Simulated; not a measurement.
Polymorphs of PrTaF₂

The calculation used DFT PBE, scalar-relativistic, plane waves, PAW, and for the lanthanide a 4f-in-core norm-conserving potential. Settings: cutoff 660 eV, Γ-centred meshes spaced at most about 0.3 Å⁻¹, and about 0.25 Å⁻¹ or finer for metals (2π included), Gaussian smearing. No spin polarisation.

The zero of energy is the elements' standard structures at the same level (F₂ as a molecule); no fitted shifts are applied.

All energies are static (0 K, no zero-point motion). Larger cells and other orderings weren't all tried, so the list isn't exhaustive. Spin–orbit coupling, which can matter for Ta, is left out.

Invented guesses were relaxed alike, and ends that match in structure were merged. ΔE counts from the first row. Coordination counts F atoms around Pr and Ta (those within 1.25 times the shortest such distance or 1.15 times the sum of covalent radii, 1.27 where that leaves under three). The ends were matched against large subsets of the Crystallography Open Database and the Materials Project, so a missing match doesn't prove that a structure is unreported.

```json
{"#": "1", "reached from": "a relaxed cell, shaken at random and relaxed again", "type and space group": "Pc (No. 7)", "atoms": "8", "Å³/atom": "17.9", "coordination": "Pr 4, Ta 3", "ΔE (meV/atom)": "0", "gap on mesh (eV)": "0.00", "in databases": "no match"}
{"#": "2", "reached from": "KNO2 type (Cm), changed on relaxing", "type and space group": "P4mm (No. 99)", "atoms": "4", "Å³/atom": "17.1", "coordination": "Pr 4, Ta 4", "ΔE (meV/atom)": "51", "gap on mesh (eV)": "0.00", "in databases": "no match"}
{"#": "3", "reached from": "random cell", "type and space group": "P4/mmm (No. 123)", "atoms": "4", "Å³/atom": "16.8", "coordination": "Pr 8, Ta 2", "ΔE (meV/atom)": "199", "gap on mesh (eV)": "0.00", "in databases": "no match"}
{"#": "4", "reached from": "random cell", "type and space group": "Immm (No. 71)", "atoms": "4", "Å³/atom": "19.6", "coordination": "Pr 4, Ta 2", "ΔE (meV/atom)": "210", "gap on mesh (eV)": "0.00", "in databases": "no match"}
```

The lowest: Space group Pc (No. 7), monoclinic, a = 5.771 Å, b = 5.113 Å, c = 4.864 Å, β = 93.5°. Around Pr lie 4 F at 2.55–2.67 Å, 3 Ta at 3.23–3.42 Å, 4 Pr at 3.45–3.60 Å, 1 Ta at 3.67 Å, 1 F at 3.81 Å, 4 F at 3.99–4.16 Å and 2 Ta at 4.02–4.15 Å; Ta is surrounded by 3 F at 2.09–2.23 Å, 2 Ta at 3.06 Å, 3 Pr at 3.23–3.42 Å, 1 F at 3.32 Å, 1 Pr at 3.67 Å, 2 F at 3.86–3.87 Å, 2 Pr at 4.02–4.15 Å, 1 F at 4.03 Å, 2 Ta at 4.06 Å and 1 F at 4.26 Å; F on its first site is surrounded by 2 Ta at 2.19–2.23 Å, 4 F at 2.49–2.59 Å, 2 Pr at 2.61–2.67 Å and 1 F at 2.77 Å; around F on its second site lie 1 Ta at 2.09 Å, 4 F at 2.50–2.59 Å, 2 Pr at 2.55–2.57 Å and 1 F at 2.77 Å. Its energy over the elements is −1.73 eV/atom. Whether it is stable depends on the other phases of the system, which aren't compared here. An observed structure of this formula, if there is one, may be missing.

```cif
data_structure
_symmetry_space_group_name_H-M 'Pc'
_symmetry_Int_Tables_number 7
_cell_length_a 5.7715
_cell_length_b 5.1127
_cell_length_c 4.8636
_cell_angle_alpha 90.000
_cell_angle_beta 93.543
_cell_angle_gamma 90.000
_cell_volume 143.24
loop_
_atom_site_label
_atom_site_type_symbol
_atom_site_symmetry_multiplicity
_atom_site_Wyckoff_symbol
_atom_site_fract_x
_atom_site_fract_y
_atom_site_fract_z
_atom_site_occupancy
Pr1 Pr 2 a 0.01620 0.73985 0.49056 1
Ta1 Ta 2 a 0.61618 0.18157 0.44943 1
F1 F 2 a 0.34435 0.05449 0.71539 1
F2 F 2 a 0.32927 0.41828 0.34480 1
```

The second: Space group P4mm (No. 99), tetragonal, a = 3.448 Å, c = 5.753 Å. Around Pr lie 4 F at 2.63 Å and 4 Ta at 3.35 Å; around Ta lie 4 F at 2.27 Å and 4 Pr at 3.35 Å; F is surrounded by 2 Ta at 2.27 Å, 4 F at 2.44 Å and 2 Pr at 2.63 Å. Counting F atoms around Pr and Ta, the first has Pr 4, Ta 3 and the second has Pr 4, Ta 4. Cells relaxed within their symmetry can be saddle points. Some types were kept out of the candidates beforehand, so the set may lack a known form.

The lanthanide is trivalent by construction, without f bands, f moments or other valences. The reference runs of the other elements, and any phases without the lanthanide, used 420 eV, which shifts energies against them by under 10 meV/atom. The lanthanide's reference is the lowest of its hcp, dhcp and fcc cells.
